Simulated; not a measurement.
# Energy ranking of HfBr5 structures

All numbers below come from an electronic-structure code, DFT PBE, scalar-relativistic, plane waves, PAW. All cells share a 420 eV cutoff and Γ-centred k meshes spaced at most about 0.3 Å⁻¹ (about 0.25 or finer for metals, 2π included). No spin polarisation.

Energies over the elements count from the elements' standard structures at the same level, with no fitted energy shifts. The references include crystalline Br.

Temperature and zero-point effects are left out. Only the structures computed here compete, so a lower one can exist. No dispersion correction is applied, so the spacing and binding between layers, chains or molecules are poorly described (P-62m, P6/mmm at 34.6 Å³/atom), and this can change margins and order among such cells. These runs have no spin–orbit coupling, which can matter for Hf. In P-62m, R-3m, P6/mmm at 24.7 Å³/atom, P6/mmm at 34.6 Å³/atom, F-43m an odd number of electrons in the primitive cell allows no gap without spin; a larger cell or a magnetic state could open one. A magnetic state wasn't ruled out in cells without spin, among them P-62m, R-3m, P6/mmm at 24.7 Å³/atom, P6/mmm at 34.6 Å³/atom, F-43m. The reference form of Br is held partly by dispersion forces, which this level lacks.

Invented guesses were relaxed alike, and ends that match in structure were merged. ΔE counts from the first row. Coordination counts Br atoms around Hf (those within 1.25 times the shortest such distance or 1.15 times the sum of covalent radii, 1.27 where that leaves under three; a plus sign parts nearer from farther groups; the shortest distance is added where it exceeds 1.18 times the sum of covalent radii). The ends were matched against large subsets of the Crystallography Open Database and the Materials Project, so a missing match doesn't prove that a structure is unreported.

```tsv
#	reached from	type and space group	atoms	Å³/atom	coordination	ΔE (meV/atom)	gap on mesh (eV)	in databases
1	Mg5In type (P-62m)	P-62m (No. 189)	6	37.4	Hf 6	0	0.00	no match
2	random cell	R-3m (No. 166)	6	27.9	Hf 6	342	0.00	no match
3	BaSn5 type (P6/mmm)	P6/mmm (No. 191)	6	24.7	Hf 2+12	837	0.00	no match
4	HoNi5 type (P6/mmm)	P6/mmm (No. 191)	6	34.6	Hf 6	1063	0.00	no match
5	DyCu5 type (F-43m)	F-43m (No. 216)	6	25.9	Hf 16 from 3.5 Å	1328	0.00	no match
```

The lowest: Space group P-62m (No. 189), hexagonal, a = 8.877 Å, c = 3.286 Å. Hf has 6 Br at 2.63 Å and 2 Hf at 3.29 Å; Br on a site of symmetry m2m has 2 Hf at 2.63 Å, 2 Br at 3.29 Å, 2 Br at 3.56 Å and 4 Br at 3.87 Å; Br on a site of symmetry -6 is surrounded by 2 Br at 3.29 Å and 6 Br at 3.87 Å. Its energy over the elements is −0.79 eV/atom. A negative formation energy is needed for stability but isn't enough: competing phases decide. An observed structure of this formula, if there is one, may be missing.

```cif
data_structure
_symmetry_space_group_name_H-M 'P 1'
_symmetry_Int_Tables_number 1
_cell_length_a 8.8772
_cell_length_b 8.8772
_cell_length_c 3.2861
_cell_angle_alpha 90.000
_cell_angle_beta 90.000
_cell_angle_gamma 120.000
_cell_volume 224.26
loop_
_atom_site_label
_atom_site_type_symbol
_atom_site_fract_x
_atom_site_fract_y
_atom_site_fract_z
_atom_site_occupancy
Hf1 Hf 0.00000 0.00000 0.50000 1
Br1 Br 0.00000 0.76863 0.00000 1
Br2 Br 0.33333 0.66667 0.50000 1
Br3 Br 0.76863 0.00000 0.00000 1
Br4 Br 0.66667 0.33333 0.50000 1
Br5 Br 0.23136 0.23136 0.00000 1
```

The second: Space group R-3m (No. 166), trigonal, a = 7.340 Å, c = 10.756 Å. Hf is surrounded by 6 Br at 2.78 Å; Br on a site of symmetry 2/m is surrounded by 2 Hf at 2.78 Å; around Br on a site of symmetry 3m lies 1 Br at 2.30 Å. Counting Br atoms around Hf, the first and the second both have Hf 6. The second holds Br–Br pairs (shortest 2.30 Å); in the first the shortest Br–Br distance is 3.29 Å. Cells relaxed within their symmetry can be saddle points. Some candidate types were left out of the draw beforehand, so a known form may be missing.
